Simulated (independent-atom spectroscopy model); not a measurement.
# TcB₂: X-ray fluorescence

Material: TcB₂, density 7.445 g/cm³ (from a DFT-relaxed cell). Calculated with the Sherman equation for a thick sample under monochromatic light: primary fluorescence only, ideal detector. Only a fixed set of main lines is modelled (Kα, Kβ; from Sc Lℓ, Lη, Lα, Lβ1-4,6,15, Lγ1-3; from Gd Mα and Mβ, which are rough), and Siegbahn partners within 80 eV are merged at their weighted mean. Lines under 1 keV or 0.3 % are left out.

Conditions: 12 keV photons, incidence 45°, take-off 45° from the surface.

```csv
energy (keV),assignment,relative intensity,depth (μm)
2.133,Tc Lℓ,2.8,1.2
2.249,Tc Lη,0.95,1.3
2.424,"Tc Lα1,2",100.0,1.6
2.537,Tc Lβ1,40.2,1.8
2.609,Tc Lβ6,0.78,1.9
2.610,"Tc Lβ3,4",19.1,1.9
2.675,"Tc Lβ2,15",5.5,2.0
2.791,Tc Lγ1,0.70,0.69
3.004,"Tc Lγ2,3",0.99,0.60
```

The depth is the 1/e sampling depth of each line in this geometry.

No peak is listed for B: its lines are not excited, lie outside the range or fall under the cut.
